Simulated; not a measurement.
The relaxed structure here is a generated cell of Cr: the first start was made by a random draw of sites in a space group, and the end was not matched to a known phase here, so it may be hypothetical. Known forms of Cr include space group No. 229.

The end point of a relaxation of Cr. Space group I4/mmm (No. 139). Computed with PBEsol (plane waves to 420 eV, PAW, scalar-relativistic).

```cif
data_Cr2
_chemical_formula_sum 'Cr2'
_space_group_name_H-M_alt 'I4/mmm'
_space_group_IT_number 139
_space_group_name_Hall '-I 4 2'
_cell_length_a 2.33231
_cell_length_b 2.33231
_cell_length_c 4.18985
_cell_angle_alpha 90.000
_cell_angle_beta 90.000
_cell_angle_gamma 90.000
loop_
_atom_site_label
_atom_site_type_symbol
_atom_site_symmetry_multiplicity
_atom_site_Wyckoff_symbol
_atom_site_fract_x
_atom_site_fract_y
_atom_site_fract_z
_atom_site_occupancy
Cr1 Cr 2 a 0.00000 0.00000 0.00000 1
```
(The calculation used a cell of 1 atom; values per cell refer to that cell.)

- Volume per atom = 11.40 Å³
- Band gap = no gap (metallic)
- Density of states at the Fermi level = about 1.0 states/eV/atom (0.05 eV Fermi–Dirac broadening, 28×28×28 k-mesh)
- Magnetic moment = zero (the starting moments vanished)
- Shortest distances = Cr–Cr 2.33 Å
- k-mesh = 28×28×28

Band energies at high-symmetry points (eV from the Fermi level; labels of this space group; no spin-orbit coupling), from −5 eV up to 1.4 eV:

```
point                energies
-----  ----------------------
Γ       -2.29 -0.73 0.19 0.19
X                 -4.84 -3.65
P      -4.26 -1.84 -1.84 0.70
N       -4.48 -1.96 0.13 0.77
M            -4.66 -3.67 0.22
S      -2.96 -2.68 -1.82 0.90
S0     -2.96 -2.68 -1.82 0.90
R       -3.77 -3.38 0.60 1.33
```

No spin polarisation in the result: the starting moments vanished. A magnetic state may lie lower.

The run could not lower the symmetry of its start; a shaken copy of this end point relaxes with PBEsol to Fddd (No. 70), 0.08 eV/atom lower.
